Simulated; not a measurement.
The cell whose phonons are given is a generated cell of ScIr: the first start was made by placing the elements on the sites of a structure type, and the end was not matched to a known phase here, so it may be hypothetical.

Phonons of a relaxed structure of ScIr by density-functional perturbation theory (low response-accuracy setting, no LO–TO term) at Γ and zone-boundary points with q components 0 or ½ of the primitive reciprocal vectors. Computed with PBE (plane waves to 420 eV, PAW, scalar-relativistic). Γ-centred k-mesh 8×8×8, Fermi–Dirac smearing 0.05 eV. The values are rounded to 5 cm⁻¹; in metals and narrow-gap cells they move by 10 % and more with mesh and smearing.

```
ScIr
1.0
    5.19069     0.00000     0.00000
    0.00000     5.19069     0.00000
    0.00000     0.00000     5.19069
Sc Ir
4 4
Direct
  0.15882   0.15882   0.15882
  0.65882   0.34118   0.84118
  0.84118   0.65882   0.34118
  0.34118   0.84118   0.65882
  0.84505   0.84505   0.84505
  0.34505   0.65495   0.15495
  0.15495   0.34505   0.65495
  0.65495   0.15495   0.34505
```

Space group P2₁3 (No. 198), AFLOW prototype AB_cP8_198_a_a (B20, as in FeSi).

```tsv
q	wavenumbers (cm⁻¹; i marks imaginary)
Γ	0 (×3), 45 (×3), 65 (×2), 90 (×3), 95, 190 (×3), 195, 215 (×2), 255 (×3), 260 (×3)
X (½, 0, 0)	40 (×2), 50 (×2), 75 (×2), 80 (×2), 85 (×2), 95 (×2), 190 (×2), 200 (×2), 220 (×2), 235 (×2), 265 (×2), 275 (×2)
M (½, ½, 0)	55 (×2), 65 (×2), 70 (×2), 80 (×2), 90 (×2), 105 (×2), 175 (×2), 185 (×2), 230 (×2), 255 (×4), 290 (×2)
R (½, ½, ½)	70 (×8), 105 (×4), 185 (×4), 215 (×4), 300 (×4)
```

No instability shows at these points (nothing beyond 15i cm⁻¹, the threshold used here). Other wavevectors were not sampled, so this does not prove stability.

No spin polarisation in the result.
